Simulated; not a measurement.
CdTe:
```
CELL_PARAMETERS angstrom
      0.00000     2.99860     2.99860
      2.99860     0.00000     2.99860
      2.99860     2.99860     0.00000
ATOMIC_POSITIONS crystal
  Cd 0.00000 0.00000 0.00000
  Te 0.50000 0.50000 0.50000
```

Relaxed with PBEsol. Special points in fractions of this cell's reciprocal vectors: Γ (0.000, 0.000, 0.000); X (0.500, 0.000, 0.500); U (0.625, 0.250, 0.625); K (0.375, 0.375, 0.750); L (0.500, 0.500, 0.500); W (0.500, 0.250, 0.750).

Task: List the band energies nearest the Fermi level at these points for plane-wave PAW PBEsol with spin–orbit coupling.

Result: In eV from the Fermi level; about four levels below and three above (degenerate sets whole), none deeper than 8.9 eV; points with the same levels are listed once.

| k | below | above |
|---|---|---|
| Γ | -0.27 -0.27 -0.27 -0.27 | 0.48 0.48 7.08 7.08 7.08 7.08 |
| X | -2.07 -2.07 -1.39 -1.39 | 4.07 4.07 8.98 8.98 |
| U | -3.92 -3.92 -1.65 -1.65 | 0.65 0.65 5.41 5.41 |
| L | -5.51 -5.51 -0.37 -0.37 | 0.22 0.22 2.55 2.55 |
| W | -3.51 -3.51 -3.41 -3.41 | 2.43 2.43 4.70 4.70 |

Space group Fm-3m (rock salt). This is a known high-pressure phase of the composition, computed here at zero pressure and temperature. Symmetry was held in the PBEsol relaxation; its stability against distortions is not shown here.

Potentials: the later of the program's two PAW sets.
